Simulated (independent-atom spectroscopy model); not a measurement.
**ScIn₃: photoelectron survey**

Material: ScIn₃, density 7.289 g/cm³ (from a cell in the Crystallography Open Database). Simulated without chemical shifts from Dirac-Slater cross sections, dipole angular factors and TPP-2M paths; analyser transmission is flat. The TPP-2M gap parameter is set to 0, which shortens the paths if the solid is an insulator. Listed are full shells bound by more than 14 eV, with kinetic energy above 150 eV and area above 1 % of the strongest (a doublet is listed only if both partners pass the cuts on binding and kinetic energy, and then whole if its stronger partner passes 1 %); Auger lines and the 2s levels of N, O and F are left out, and shallow levels are bands in real solids.

Conditions: photon energy 1486.7 eV, 54.7° between source and analyser.

Peaks as binding energy (eV) (assignment, relative intensity): 16.9 (In 4d5/2, 13.2), 17.7 (In 4d3/2, 9.2), 28.3 (Sc 3p, 2.1), 51.1 (Sc 3s, 1.3), 73.5 (In 4p, 23.5), 122.9 (In 4s, 7.0), 398.7 (Sc 2p3/2, 10.9), 403.6 (Sc 2p1/2, 5.6), 443.9 (In 3d5/2, 100.0), 451.4 (In 3d3/2, 68.7), 498.0 (Sc 2s, 7.2), 665.3 (In 3p3/2, 57.8), 703.2 (In 3p1/2, 27.5), 827.2 (In 3s, 17.7).

Question: How do the shares of the listed intensity compare with the atomic fractions?

Answer: In: 92.3 % of the intensity, 75.0 % of the atoms; Sc: 7.7 % of the intensity, 25.0 % of the atoms. Subshell cross sections and mean free paths differ from peak to peak.
